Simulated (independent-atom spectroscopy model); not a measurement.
X-ray reflectivity of CeO₂ / SrTiO₃

Calculated: specular X-ray reflectivity by Parratt recursion with Névot-Croce roughness and Henke factors; no beam divergence or background; θ is the grazing angle of incidence, not 2θ. Photon energy 8047.8 eV; layers from the top.

```
 layer  density (g/cm³)  thickness (nm)  roughness of its top (nm)
  CeO₂             6.19            3.47                       0.14
SrTiO₃             5.12       substrate                       0.77
```

| θ (°) | log₁₀ R |
| --- | --- |
| 0.1 | -0.03 |
| 0.15 | -0.05 |
| 0.2 | -0.08 |
| 0.25 | -0.12 |
| 0.3 | -0.21 |
| 0.35 | -0.89 |
| 0.4 | -1.26 |
| 0.45 | -1.52 |
| 0.5 | -1.73 |
| 0.55 | -1.90 |
| 0.6 | -2.05 |
| 0.65 | -2.19 |
| 0.7 | -2.33 |
| 0.75 | -2.45 |
| 0.8 | -2.58 |
| 0.85 | -2.70 |
| 0.9 | -2.81 |
| 0.95 | -2.93 |
| 1 | -3.04 |
| 1.05 | -3.14 |
| 1.1 | -3.25 |
| 1.15 | -3.35 |
| 1.2 | -3.44 |
| 1.25 | -3.53 |
| 1.3 | -3.61 |
| 1.35 | -3.68 |
| 1.4 | -3.75 |
| 1.45 | -3.81 |
| 1.5 | -3.87 |
| 1.55 | -3.93 |
| 1.6 | -3.98 |
| 1.65 | -4.03 |
| 1.7 | -4.08 |
| 1.75 | -4.13 |
| 1.8 | -4.17 |
| 1.85 | -4.22 |
| 1.9 | -4.27 |
| 1.95 | -4.32 |
| 2 | -4.37 |
| 2.05 | -4.41 |
| 2.1 | -4.46 |
| 2.15 | -4.51 |
| 2.2 | -4.55 |
| 2.25 | -4.60 |
| 2.3 | -4.64 |
| 2.35 | -4.69 |
| 2.4 | -4.73 |
| 2.45 | -4.77 |
| 2.5 | -4.81 |
| 2.55 | -4.85 |

The reflectivity stays below one half from 0.35° on. Away from its ends the grid shows no minima deeper than 0.02 in log₁₀ R, and log₁₀ R is -4.8 at 2.55°.
